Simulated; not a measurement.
Geometry optimisation: input, command and trajectory.

```yaml
crystal:
  lattice:
    - [-4.6375581955, 4.6375581955, 0.0]
    - [-4.6375581955, 0.0, 4.6375581955]
    - [0.0, 4.6375581955, 4.6375581955]
  atoms:
    - { symbol: Tl, position: [0.0, 0.0, 0.0] }
    - { symbol: Al, position: [0.5, 0.0, 0.0] }
    - { symbol: Al, position: [0.0, 0.5, 0.0] }
    - { symbol: Tl, position: [0.0, 0.0, 0.5] }
    - { symbol: Al, position: [0.5, 0.5, 0.0] }
    - { symbol: Tl, position: [0.5, 0.0, 0.5] }
    - { symbol: Tl, position: [0.0, 0.5, 0.5] }
    - { symbol: Tl, position: [0.5, 0.5, 0.5] }
basis:
  ecutwfc: 420
kpoints:
  mp_grid: { grid: [8, 8, 8] }
hamiltonian:
  xc: pbe
scf:
  occupations: { method: gaussian, width: 0.1 }
output:
  forces: true
  stress: true
  eigenvalues: true
relax:
  adjacent_minimum: "off"
  f_tol: 0.015
  max_steps: 60
  cell: { stress_tol: 0.15 }
```

```bash
dft run input.yaml --threads 1 --pin off --max-ram 2560MiB --backend cpu --events-out ev --progress --plain --runs-dir out
```

All numbers below come from DFT PBE, scalar-relativistic, plane waves, PAW.

Of 4 frames 4 are shown, positions in Å and forces in eV/Å; the SCF threshold varies from step to step. Steps run on the plane waves of an earlier cell, with a Pulay correction in the pressure. The basis is chosen afresh for the last frame, the zero of the energies, and at times for earlier ones too; energy and pressure step there, also at an unchanged geometry.

```xyz
8
Lattice="-4.6376 4.6376 0.0000 -4.6376 0.0000 4.6376 0.0000 4.6376 4.6376" Properties=species:S:1:pos:R:3:forces:R:3 pbc="T T T" step=1 free_energy_over_end_meV_per_atom=10.15 pressure_GPa=2.34
Tl    0.0000    0.0000    0.0000    0.0000    0.0000    0.0000
Al   -2.3188    2.3188    0.0000    0.0000    0.0000    0.0000
Al   -2.3188    0.0000    2.3188    0.0000    0.0000    0.0000
Tl    0.0000    2.3188    2.3188    0.0000    0.0000    0.0000
Al   -4.6376    2.3188    2.3188    0.0000    0.0000    0.0000
Tl   -2.3188    4.6376    2.3188    0.0000    0.0000    0.0000
Tl   -2.3188    2.3188    4.6376    0.0000    0.0000    0.0000
Tl   -4.6376    4.6376    4.6376    0.0000    0.0000    0.0000
8
Lattice="-4.7422 4.7422 0.0000 -4.7422 0.0000 4.7422 -0.0174 4.7249 4.7249" Properties=species:S:1:pos:R:3:forces:R:3 pbc="T T T" step=2 free_energy_over_end_meV_per_atom=0.57 pressure_GPa=-0.20
Tl    0.0000    0.0000    0.0000    0.0000    0.0000    0.0000
Al   -2.3711    2.3711    0.0000    0.0000    0.0000    0.0000
Al   -2.3711    0.0000    2.3711    0.0000    0.0000    0.0000
Tl   -0.0087    2.3624    2.3624    0.0000    0.0000    0.0000
Al   -4.7422    2.3711    2.3711    0.0000    0.0000    0.0000
Tl   -2.3798    4.7336    2.3624    0.0000    0.0000    0.0000
Tl   -2.3798    2.3624    4.7336    0.0000    0.0000    0.0000
Tl   -4.7509    4.7336    4.7336    0.0000    0.0000    0.0000
8
Lattice="-4.7382 4.7382 0.0000 -4.7382 0.0000 4.7382 -0.0244 4.7138 4.7138" Properties=species:S:1:pos:R:3:forces:R:3 pbc="T T T" step=3 free_energy_over_end_meV_per_atom=0.41 pressure_GPa=-0.03
Tl    0.0000    0.0000    0.0000    0.0000    0.0000    0.0000
Al   -2.3691    2.3691    0.0000    0.0000    0.0000    0.0000
Al   -2.3691    0.0000    2.3691    0.0000    0.0000    0.0000
Tl   -0.0122    2.3569    2.3569    0.0000    0.0000    0.0000
Al   -4.7382    2.3691    2.3691    0.0000    0.0000    0.0000
Tl   -2.3813    4.7260    2.3569    0.0000    0.0000    0.0000
Tl   -2.3813    2.3569    4.7260    0.0000    0.0000    0.0000
Tl   -4.7504    4.7260    4.7260    0.0000    0.0000    0.0000
8
Lattice="-4.7382 4.7382 0.0000 -4.7382 0.0000 4.7382 -0.0244 4.7138 4.7138" Properties=species:S:1:pos:R:3:forces:R:3 pbc="T T T" step=4 free_energy_over_end_meV_per_atom=0.00 pressure_GPa=-0.03
Tl    0.0000    0.0000    0.0000    0.0000    0.0000    0.0000
Al   -2.3691    2.3691    0.0000    0.0000    0.0000    0.0000
Al   -2.3691    0.0000    2.3691    0.0000    0.0000    0.0000
Tl   -0.0122    2.3569    2.3569    0.0000    0.0000    0.0000
Al   -4.7382    2.3691    2.3691    0.0000    0.0000    0.0000
Tl   -2.3813    4.7260    2.3569    0.0000    0.0000    0.0000
Tl   -2.3813    2.3569    4.7260    0.0000    0.0000    0.0000
Tl   -4.7504    4.7260    4.7260    0.0000    0.0000    0.0000
```

It took 57 s on 1 thread of Intel(R) Xeon(R) 6975P-C (Granite Rapids) (shared host), peak memory 0.79 GiB.

Spin–orbit coupling is left out, which can shift energies with elements as heavy as these.